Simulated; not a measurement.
## Calculated with an electronic-structure code: Cs2PdCl4, settings compared

input.yaml:

```yaml
crystal:
  lattice:
    - [7.529527, 0.0, 0.0]
    - [0.0, 7.529527, 0.0]
    - [0.0, 0.0, 4.501108]
  atoms:
    - { symbol: Pd, position: [0.0, 0.0, 0.0] }
    - { symbol: Cl, position: [0.2278, 0.2278, 0.0] }
    - { symbol: Cl, position: [0.7722, 0.2278, 0.0] }
    - { symbol: Cl, position: [0.7722, 0.7722, 0.0] }
    - { symbol: Cl, position: [0.2278, 0.7722, 0.0] }
    - { symbol: Cs, position: [0.0, 0.5, 0.5] }
    - { symbol: Cs, position: [0.5, 0.0, 0.5] }
  symmetry: { tolerance: 0.0003 }
kpoints:
  mp_grid: { grid: [3, 3, 4], shift: [0, 0, 0] }
magnetization:
  spin_polarized: false
scf:
  occupations: { method: cold, width: 0.0252 }
hamiltonian:
  pseudopotentials: { kind: paw }
  xc: pbesol
basis:
  ecutwfc: 420
output:
  forces: true
  stress: true
  eigenvalues: true
  write_density: true
  write_potential: true
  elf: true
  volumetric_format: npy
```

The command:

```bash
dft run input.yaml --threads 1 --pin off --max-ram 2560MiB --backend cpu --events-out ev --progress --plain --runs-dir out
```

Origin of the cell: a known structure type with other elements, at an estimated volume, so it need not be a known compound.

Output of this run (shortened):

```
Pseudopotentials: kind: paw
Pseudopotential: Pd, paw, valence charge 18, recommended cutoff 420 eV (normal), Pd.paw
Pseudopotential: Cl, paw, valence charge 7, recommended cutoff 420 eV (normal), Cl.paw
Pseudopotential: Cs, paw, valence charge 9, recommended cutoff 420 eV (normal), Cs.paw
Functional definition: PBEsol
  exchange = pbesol_x
  correlation = pbesol_c
Crystal: 7 atoms, lattice volume = 255.185 Å³
Basis set: ecut = 420 eV, 5007 PW (Γ), exchange–correlation on 108×108×64 points (8 copies of the dense FFT grid, shifted against one another)
Bands: 39, of which v1, the nominal top of the filled ones, is band 32 counted from 1 (31 counted from 0)
Symmetry: 16 space group operations
Space group: P4/mmm (ITA 123), of the structure as read, at distance tolerance 1.9e-3 Å
k-points: 9 of 36
[… 8 lines left out …]
Initial density: superposition of atomic densities (neutral atoms: chi_scale 0, normalization atom), corrected by the library's trained network
Functional: x = pbesol(κ = 0.804, μ = 0.123457), c = pbesol(β = 0.046)
SCF iter   1: F=—  HF=-22331.078272 eV  Δρ=3.49e-3  dr2=4.27e-2  defer=5
SCF iter   2: F=—  HF=-22331.069494 eV  S|Δr|=    0.00e0  Δρ=1.50e-3  dr2=6.05e-3  defer=20
SCF iter   3: F=—  HF=-22331.069273 eV  S|Δr|=    0.00e0  Δρ=9.17e-4  dr2=2.89e-3  defer=20
SCF iter   4: F=—  HF=-22331.068995 eV  S|Δr|=    0.00e0  Δρ=3.20e-4  dr2=2.95e-4  defer=20
SCF iter   5: F=—  HF=-22331.069129 eV  S|Δr|=    0.00e0  Δρ=5.75e-5  dr2=3.41e-5  defer=20
SCF iter   6: F=—  HF=-22331.068982 eV  S|Δr|=    0.00e0  Δρ=2.34e-5  dr2=2.77e-6  defer=20
SCF iter   7: F=—  HF=-22331.068982 eV  S|Δr|=    0.00e0  Δρ=8.09e-6  dr2=2.85e-7  defer=20
SCF iter   8: F=-22331.068982 eV  HF=-22331.068982 eV  S|Δr|=    0.00e0  Δρ=1.92e-6  dr2=1.54e-8
WARN: The input density's exchange-correlation potential varies sharply where the density is thin. Do not read a vacuum level from v_tot or v_xc, or from such a field of the output density. O […]
SCF 1 converged in 8 iterations: F = -22331.068982 eV  dr2 = 1.54e-8
SCF converged after 8 iterations
Stability not checked: this state was not tested for a lower state beside it, because cold or Methfessel-Paxton smearing, or corrected tetrahedra, fill the levels in a way that the test cannot read (fill_not_monotonic; […]
Free energy (F): -22331.068982 eV
Harris-Foulkes:  -22331.068982 eV  (|F-HF|=4.82e-9)
Internal energy: -22331.068982 eV  (E = F + TS)
E sigma→0 (E₀):  -22331.068982 eV
Fermi energy:    2.884102 eV
--- Per-component energies (eV) ---
  E_band       = -635.011973
  E_kinetic    = 1436.792398
  E_local      = -6345.266745  (includes V_loc(G=0)·N_el)
  E_nonlocal   = 398.587584
  E_hartree    = 2591.211098
  E_xc         = -934.323288
  E_vxc        = -945.316588  (∫ρ·V_xc dr)
  E_paw        = -16219.120162  (= ΣΔE_a)
  E_vpaw       = -362.229242  (= ΣTr[D̂ρ^β])
  E_aug_tail   = 0.000579  (compensation charges beyond the density's cutoff)
  E_ewald      = -3259.855018
  E_core_change = 0.904573  (= ΣΔE_core)
  E_smearing   = 0.000000  (= −TS)
  Σ components = -22331.068982   (vs F -22331.068982, Δ=0.00e0)
--- Forces (eV/Å), atoms counted from 1 ---
  atom   1  Pd    -0.000000     0.000000     0.000000
  atom   2  Cl    -0.773999    -0.773999     0.000000
  atom   3  Cl     0.773999    -0.773999     0.000000
  atom   4  Cl     0.773999     0.773999     0.000000
  atom   5  Cl    -0.773999     0.773999     0.000000
  atom   6  Cs     0.000000     0.000000     0.000000
  atom   7  Cs    -0.000000     0.000000     0.000000
  max |Σ_I F_I| component: 3.33e-16 eV/Å
--- Stress (GPa, compression-positive) ---
       -3.314378       0.000000       0.000000
        0.000000      -3.314378       0.000000
        0.000000       0.000000       0.214363
  P = ⅓ Tr σ = -2.1381 GPa (-21.381 kbar)
```

The same input was run again with these changes:

1. `scf.occupations.method` cold → gaussian; `scf.occupations.width` 0.0252 → 0.2; `basis.ecutwfc` 420 → "450 eV"; `scf.convergence.dr2_threshold` default → 1.0e-09
2. `basis.ecutwfc` 420 → "44.1 Ry"; `scf.n_extra_bands` default → 16
3. `scf.occupations.method` cold → methfessel_paxton; `scf.occupations.width` 0.0252 → 0.005; `hamiltonian.hubbard` default → { sites: [{ species: Pd, l: d, u_eff: 3.0 }], double_counting: fll }; `scf.algorithm` default → density_mixing
4. `scf.mixing.algorithm` default → broyden; `scf.mixing.beta` default → 0.9; `scf.mixing.ndim` default → 2; `magnetization` { spin_polarized: false } → { spin_polarized: true } (starts: ferro); typed moments: Pd1 2, Cl2 3, Cl3 3, Cl4 1, Cl5 1, Cs6 1, Cs7 3

```json
{"run": "base", "end": "converged", "SCF iterations": "8", "P (GPa)": "-2.14", "max force component (eV/Å)": "0.774", "gap on mesh (eV)": "1.35", "moment (μB)": "–", "ΔE(σ→0) (meV/atom)": "0"}
{"run": "1", "end": "converged", "SCF iterations": "10", "P (GPa)": "-2.14", "max force component (eV/Å)": "0.774", "gap on mesh (eV)": "1.35", "moment (μB)": "–", "ΔE(σ→0) (meV/atom)": "-0.16"}
{"run": "2", "end": "converged", "SCF iterations": "7", "P (GPa)": "-2.14", "max force component (eV/Å)": "0.774", "gap on mesh (eV)": "1.35", "moment (μB)": "–", "ΔE(σ→0) (meV/atom)": "-0.60"}
{"run": "3", "end": "converged", "SCF iterations": "10", "P (GPa)": "-2.04", "max force component (eV/Å)": "0.737", "gap on mesh (eV)": "2.01", "moment (μB)": "–", "ΔE(σ→0) (meV/atom)": "–"}
{"run": "4", "end": "converged", "SCF iterations": "15", "P (GPa)": "-2.14", "max force component (eV/Å)": "0.774", "gap on mesh (eV)": "1.35", "moment (μB)": "0.00", "ΔE(σ→0) (meV/atom)": "0.00"}
```

Energies are compared only where functional, datasets, charge and starting cell are the same.

Caveats of the base run: the exchange-correlation potential is rough where the density is thin.

Run 1: wide smearing.
Run 4: a starting moment was lost.

The base run took 7.7 s on 1 thread of Arm Neoverse V2 (shared host), peak memory 0.47 GiB, from the program's own first density.
